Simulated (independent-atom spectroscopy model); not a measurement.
# Ion backscattering of Mn₃SnP₄O₁₆

Material: Mn₃SnP₄O₁₆, density 3.611 g/cm³ (from a DFT-relaxed cell). Calculated for a thin film: kinematic factor at the mean atomic weight, Rutherford cross section in the laboratory frame with L'Ecuyer screening, area = atoms × cross section. Energy loss, isotope splitting and nuclear resonances are left out, resolution is ideal, and atoms about as light as the ion give no peak.

Conditions: 2 MeV ⁷Li ions, scattering angle 150°.

```tsv
energy (keV)	assignment	relative intensity	kinematic factor	cross section (b/sr)
343	O	28.7	0.1716	0.147
845	P	33.4	0.4227	0.685
1238	Mn	73.9	0.6192	2.02
1604	Sn	100.0	0.8018	8.20
```

Problem. How do the shares of the listed intensity compare with the atomic fractions?

Solution. Sn: 42.4 % of the intensity, 4.2 % of the atoms; Mn: 31.3 % of the intensity, 12.5 % of the atoms; P: 14.2 % of the intensity, 16.7 % of the atoms; O: 12.1 % of the intensity, 66.7 % of the atoms. The Rutherford cross section grows roughly as Z².
